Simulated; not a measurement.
Bi2Te3:
Space group R-3m, hexagonal axes (No. 166); a = 4.4482 Å, b = 4.4482 Å, c = 31.9479 Å, α = 90.00°, β = 90.00°, γ = 120.00°

```csv
atom,site,symmetry,x,y,z
Bi,6c,3m,0.0000,0.0000,0.3976
Te,3a,-3m,0.0000,0.0000,0.0000
Te,6c,3m,0.0000,0.0000,0.2152
```
(The calculation used a cell of 5 atoms; values per cell refer to that cell.)

Relaxed at zero pressure with DFT-PBE with PAW potentials.

Problem. The volume is lowered by 3 % and shape and atoms relax at that volume. What pressure results, and how do the axes share the change?

Solution. 0.5 GPa; a -0.3 %, b -0.3 %, c -2.4 %; the energy rises by 2 meV/atom.

Problem. The gap sampled on the k-mesh is 0.50 eV before. And after?

Solution. 0.37 eV.

Problem. Give the new structure.

Solution. 
Space group R-3m, hexagonal axes (No. 166); a = b = 4.434 Å, c = 31.184 Å, α = β = 90.00°, γ = 120.00°

```tsv
atom	site	symmetry	x	y	z
Bi	6c	3m	0.0000	0.0000	0.3989
Te	3a	-3m	0.0000	0.0000	0.0000
Te	6c	3m	0.0000	0.0000	0.2125
```

The phase is kept; no other phase was compared at this pressure.

Symmetry was held in the PBE relaxation. A crystal of weakly bound layers computed without a dispersion correction: the cell and the soft elastic constants depend strongly on that. Scalar-relativistic: spin–orbit coupling is off unless named, which matters more the heavier the elements.

Potentials: the later of the program's two PAW sets.
